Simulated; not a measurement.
## Computed properties of SnS

SnS:
```
CELL_PARAMETERS angstrom
      1.84034    -5.44827     0.00000
      1.84034     5.44827     0.00000
      0.00000     0.00000     5.57223
ATOMIC_POSITIONS crystal
  Sn 0.14276 0.85724 0.75000
  Sn 0.85724 0.14276 0.25000
  S  0.80686 0.19314 0.75000
  S  0.19314 0.80686 0.25000
```

Space group Cmcm (No. 63); conventional cell a = 3.6807 Å, b = 10.8965 Å, c = 5.5722 Å, α = 90.00°, β = 90.00°, γ = 90.00°.

Method: the unnamed program at the LDA level (PAW). The cell and atoms are relaxed at this level. Other levels are named where they apply.

Cell and energy:

```
Property                                                      Result
-----------------------------------------------------  -------------
Volume per atom                                             27.94 Å³
Density                                                   4.48 g/cm³
Formation energy from the elements (no fitted shifts)  -0.36 eV/atom
```

Electronic structure:

```
Item                                                                                                                                                                  Value
----------------------------------------  ---------------------------------------------------------------------------------------------------------------------------------
Band gap                                                                                                                                                 0.13 eV (indirect)
Valence-band maximum                                              on the Y–C0 line, 24 % of the way from Y (k = 0.448, 0.448, 0.000 in fractions of the reciprocal vectors)
Conduction-band minimum                   on the Σ0–Γ line, 32 % of the way from Σ0 (k = 0.190, 0.190, 0.000 in fractions of the reciprocal vectors) (2 equivalent valleys)
Smallest direct gap on the standard path                                                                                                                            0.63 eV
Electron effective mass                                                                                                              0.29, 0.35, 0.85 mₑ (principal values)
Hole effective mass                                                                                                                    0.72, 1.3, 3.4 mₑ (principal values)
HSE06 gap on the LDA cell                                                                                                                                           0.81 eV
Gap with spin–orbit coupling                                                                                                                                none (metallic)
```

Mechanics:

```
Quantity                              Result
----------------------------------  --------
Bulk modulus (Birch–Murnaghan fit)  17.7 GPa
Pressure derivative B′                   8.9
```

Dielectric response:

```
Item                                                               Result
----------------------------------------  -------------------------------
Electronic dielectric constant ε∞ (DFPT)  7.76 (xx), 7.45 (yy), 13.9 (zz)
Born charges (a third of the trace)                   Sn +2.85, S -2.85 e
```

Charges:

```
Item                        Result
-------------  -------------------
Bader charges  Sn +0.90, S -0.90 e
```

The first step of the workflow began from a Materials Project structure, measured or hypothetical; the Crystallography Open Database files this formula in space group No. 63, but the cells were not matched. It is not the phase usual at ambient conditions (space group No. 62). The LDA relaxation kept the symmetry of its start; its stability against distortions is not shown here. A crystal of weakly bound layers computed without a dispersion correction: the cell and the soft elastic constants depend strongly on that. The references are the lowest solids computed at this level, not always the standard phases. Spin–orbit coupling is left out wherever it is not named.

Potentials: the later of the program's two PAW sets.
